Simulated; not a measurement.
# 91Zr nuclear quadrupole resonance in ZrB₂

Cell: a structure deposited in the COD, its atoms then relaxed with PBE in this cell.

```yaml
crystal:
  lattice:
    - [3.17000, 0.00000, 0.00000]
    - [-1.58500, 2.74530, 0.00000]
    - [0.00000, 0.00000, 3.53300]
  atoms:
    - { symbol: Zr, position: [0.00000, 0.00000, 0.00000] }
    - { symbol: B, position: [0.33333, 0.66667, 0.50000] }
    - { symbol: B, position: [0.66667, 0.33333, 0.50000] }
```

Atoms are numbered from 1 in the order listed; like atoms form one site, named after its first atom.

All values are calculated (DFT, r2SCAN, plane waves and PAW, scalar-relativistic, 500 eV cutoff, Γ-centred 17×17×13 k-points, Fermi–Dirac smearing 0.05 eV), not measured.

91Zr: I = 5/2, Q = -176.0 mb (year-2017 value). Static lattice, zero field.

(1) Predict the zero-field 91Zr lines of each site.

Answers

(1) For I = 5/2 and η = 0 the lines are 3|C_Q|/20 and twice that; η pulls their ratio below 2.

```json
{"site": "Zr", "atoms": "1", "V_zz (10²¹ V/m²)": "4.15", "C_Q (MHz)": "-17.7", "η": "0.00", "line frequencies (MHz)": "2.65, 5.30"}
```

An axis of threefold or higher order runs through Zr, so V_zz lies along it and η is zero.

The run finds no gap above 0.1 eV (a metal, or nearly one), so the gradients can move by 10 % or more with the k-mesh. Without spin–orbit coupling (the program notes it for Zr) the gradients can shift by some per cent, and by up to a factor of two, as the program warns.

The run took 2.7 s of wall time (8.7 s of CPU time) and 0.53 GiB at its peak, on 4 threads of Intel Xeon 6975P-C (Granite Rapids) (x86_64; 16 cores open to the job, memory cap 8.0 GiB, no GPU), a shared host with a load of 0.1 a core.
